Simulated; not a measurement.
Energy landscape near a KCd3 structure

These are results of DFT PBE, scalar-relativistic, plane waves, PAW, not measurements.

Plane waves to 420 eV, a k mesh through Γ of 10×10×10 on the computed 4-atom cell and Gaussian smearing (0.10 eV); no spin polarisation.

Reference cell:

```yaml
crystal:
  lattice:
    - [0.00000, 3.91074, 3.91074]
    - [3.91074, 0.00000, 3.91074]
    - [3.91074, 3.91074, 0.00000]
  atoms:
    - { symbol: K, position: [0.00000, 0.00000, 0.00000] }
    - { symbol: Cd, position: [0.25000, 0.25000, 0.25000] }
    - { symbol: Cd, position: [0.75000, 0.75000, 0.75000] }
    - { symbol: Cd, position: [0.50000, 0.50000, 0.50000] }
```

Each variant moves atoms of this cell by the vectors given, if any (Å), and then applies a symmetric strain (tensor components, Cartesian axes). The reference cell isn't relaxed at this level. Energies are per atom at zero smearing, counted from the lowest variant. Pressure is positive in compression.

1. strain (xx yy zz yz xz xy, %) 1.46 1.46 1.46 0.00 0.00 0.00
2. strain (xx yy zz yz xz xy, %) -3.18 -3.18 -3.18 0.00 0.00 0.00
3. strain (xx yy zz yz xz xy, %) -3.31 -3.31 -3.31 0.00 0.00 0.00
4. strain (xx yy zz yz xz xy, %) 1.47 1.47 1.47 0.00 0.00 0.00
5. strain (xx yy zz yz xz xy, %) -3.57 -3.57 -3.57 0.00 0.00 0.00

```json
{"variant": "1", "ΔE (meV/atom)": "0.0", "P (GPa)": "-0.83", "space group": "Fm-3m"}
{"variant": "2", "ΔE (meV/atom)": "1.2", "P (GPa)": "1.34", "space group": "Fm-3m"}
{"variant": "3", "ΔE (meV/atom)": "2.1", "P (GPa)": "1.44", "space group": "Fm-3m"}
{"variant": "4", "ΔE (meV/atom)": "0.0", "P (GPa)": "-0.84", "space group": "Fm-3m"}
{"variant": "5", "ΔE (meV/atom)": "4.2", "P (GPa)": "1.65", "space group": "Fm-3m"}
```

Timing: 5 timed runs behind this (PBE single point; inputs of 4 atoms) needed 19 to 28 s of wall time each (median 21 s), on one thread (processor not recorded). Launch command: `dft run input.yaml --threads 1 --pin off --max-ram 1331MiB --backend cpu --events-out ev --progress --plain --runs-dir out`. The program was a development build.
